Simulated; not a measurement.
ScP$_{4}$Si$_{2}$ as a free-standing sheet: computed properties

ScP$_{4}$Si$_{2}$:
```
CELL_PARAMETERS angstrom
      3.58575     0.00000     0.00000
     -1.79288     3.10535     0.00000
      0.00000     0.00000    45.00000
ATOMIC_POSITIONS crystal
  P  0.33333 0.66667 0.39356
  Si 0.66667 0.33333 0.41553
  P  0.66667 0.33333 0.46494
  Sc 0.00000 0.00000 0.50000
  P  0.33333 0.66667 0.53506
  Si 0.33333 0.66667 0.58447
  P  0.66667 0.33333 0.60644
```
The layer is periodic in x and y and isolated along z.

Method: PBE in a plane-wave PAW code. Lattice and atoms are relaxed at this level; other levels are named.

### Structure

```
Quantity                                    Result
-------------------------------------  -----------
In-plane lattice                       a = 3.586 Å
Distance between the outermost nuclei       9.58 Å
```

### Electronic structure

```
Property                Result
--------------------  --------
Electronic character  metallic
Work function          5.58 eV
```

### Phonons

```
Property                                          Result
-----------------------------  -------------------------
Highest zone-centre frequency                  533 cm^-1
Dynamical stability at Γ       no clearly imaginary mode
```

Space group P-3m1 (MA2Z4 (octahedral core, outer Z over the far inner Z)-type). The layer was typed in or built on a layer type; whether it exists free-standing was not checked. The cell was relaxed with PBE under the symmetry of its start. The workflow began spin-polarised and lost its moments. The results are for this non-magnetic state. The cell computed holds one Sc atom, so antiferromagnetic order between Sc atoms was not within reach. As this level gives no gap, phonon frequencies hold no LO–TO term and depend on the k-mesh and smearing (Fermi–Dirac, 0.1 eV here).

Potentials: the later of the program's two PAW sets.
